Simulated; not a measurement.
# Structure optimisation: iron, diamond

Computed with DFT, BLYP, plane waves (420 eV) with PAW, scalar-relativistic. (PAW data from PBE, frozen cores regenerated.)

k-point mesh 11×11×11, Fermi-Dirac smearing 0.05 eV, starting moments 2.50 ×2 μB. Cell and atoms relax.

Starting structure:

```yaml
crystal:
  lattice:
    - [0.0, 2.514509054, 2.514509054]
    - [2.514509054, 0.0, 2.514509054]
    - [2.514509054, 2.514509054, 0.0]
  atoms:
    - { symbol: Fe, position: [0.125, 0.125, 0.125], spin: 2.5 }
    - { symbol: Fe, position: [0.875, 0.875, 0.875], spin: 2.5 }
hamiltonian:
  xc: blyp
  pseudopotentials:
    kind: paw
    paw:
      Fe: "pseudopotentials/Fe.paw"
basis:
  ecutwfc: 420
  fft_grid_basis: typed
kpoints:
  mp_grid: { grid: [11, 11, 11], shift: [0, 0, 0] }
magnetization:
  spin_polarized: true
scf:
  occupations: { method: fermi_dirac, width: 0.05 }
relax:
  max_steps: 60
  f_tol: 0.01
  cell: {}
```

**Question.** What cell does the relaxation end in?

**Answer.** Fd-3m with a = 4.941 Å; 15.08 Å³ per atom against 15.90 at the start (-5.2 %).

**Question.** How much energy does the relaxation gain?

**Answer.** 17.6 meV per atom.

**Question.** Which magnetic state does it end in?

**Answer.** non-magnetic.

Timing: the BLYP relaxation behind this (2 atoms in its input) needed 16 s (wall time) on 2 threads (processor not recorded). The program was a development build.
